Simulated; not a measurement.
Ca₃AsN:
```
Ca3AsN
1.0
    4.64399     0.00000     0.00000
    0.00000     4.64399     0.00000
    0.00000     0.00000     4.64399
Ca As N
3 1 1
Direct
  0.50000   0.50000   0.00000
  0.00000   0.50000   0.50000
  0.50000   0.00000   0.50000
  0.00000   0.00000   0.00000
  0.50000   0.50000   0.50000
```

Cartesian axes are those of the cell as given.

### Question
Give the high-frequency dielectric tensor and the Born effective charge tensors of the independent atoms from DFPT, LDA in a plane-wave PAW code.

### Answer

ε∞:
```
9.90  0.00  0.00
0.00  9.90  0.00
0.00  0.00  9.90
```
Z* of atom 1 (Ca), rows: field, columns: displacement, in e:
```
2.49  0.00  0.00
0.00  2.49  0.00
0.00  0.00  2.58
```
Z* of atom 4 (As), rows: field, columns: displacement, in e:
```
-3.24   0.00   0.00
 0.00  -3.24   0.00
 0.00   0.00  -3.24
```
Z* of atom 5 (N), rows: field, columns: displacement, in e:
```
-4.31   0.00   0.00
 0.00  -4.31   0.00
 0.00   0.00  -4.31
```

Space group Pm-3m (anti-perovskite). The workflow started from a Materials Project entry (that database holds measured and hypothetical structures alike); the Crystallography Open Database copy checked does not list it. COD files the formula under space group No. 62. Whether it is the stable phase at ambient conditions was not checked. The cell was relaxed with LDA under the symmetry of its start. At this level the phase is dynamically unstable (imaginary phonons). Scalar-relativistic: spin–orbit coupling is off unless named, which matters more the heavier the elements.

Potentials: the later of the program's two PAW sets.
